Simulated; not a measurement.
ZrP$_{4}$Si$_{2}$:
```xyz
7
Lattice="3.6120 0.0000 0.0000 -1.8060 3.1281 0.0000 0.0000 0.0000 45.0000" Properties=species:S:1:pos:R:3 pbc="T T F"
P      0.0000     2.0854    17.7428
Si     1.8060     1.0427    18.7069
P      1.8060     1.0427    20.9285
Zr     0.0000     0.0000    22.5000
P      0.0000     2.0854    24.0715
Si     0.0000     2.0854    26.2931
P      1.8060     1.0427    27.2572
```
Free-standing layer in the xy plane with vacuum along z and no interaction between images.

Relaxed with PBE.

**Question.** All from DFT-PBE with PAW potentials, unless another level is named. Give the electronic character.

**Answer.** metallic.

**Question.** Predict the gap with spin–orbit coupling.

**Answer.** none.

**Question.** And the work function without spin–orbit coupling?

**Answer.** 5.07 eV.

Space group P-3m1 (MA2Z4 (octahedral core, outer Z over the far inner Z)-type). The layer was typed in or built on a layer type; whether it exists free-standing was not checked. The cell was relaxed with PBE under the symmetry of its start; whether a distortion lowers the energy is not shown. The run is not spin-polarised. Scalar-relativistic: spin–orbit coupling is off unless named, which matters more the heavier the elements.

Potentials: the later of the program's two PAW sets.
